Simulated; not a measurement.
BaO (rock salt, space group No. 225) at seven volumes, r²SCAN (plane waves, PAW), scaled uniformly. One row is withheld.

| V (Å³/atom) | P (GPa) |
|---|---|
| 19.383 | 8.86 |
| 20.022 | 5.40 |
| 20.661 | 2.48 |
| 21.300 | 0.00 |
| 21.939 | -2.10 |
| 22.578 | ? |
| 23.217 | -5.37 |

Q: Fit the shown pressures and predict the withheld one.

A: P = (3/2)B₀(x^(7/2) − x^(5/2))[1 + (3/4)(B′ − 4)(x − 1)] with x = (V₀/V)^(2/3). Least squares on the six rows gives V₀ = 21.300 Å³/atom, B₀ = 75.8 GPa, B′ = 4.54. At V = 22.578, x = 0.9619 and P = -3.87 GPa. The run itself gave -3.87 GPa.

Space group Fm-3m (rock salt). Symmetry was held in the r²SCAN relaxation; phonons on a q-mesh show no instability. Spin–orbit coupling is left out wherever it is not named.

Potentials: the later of the program's two PAW sets.
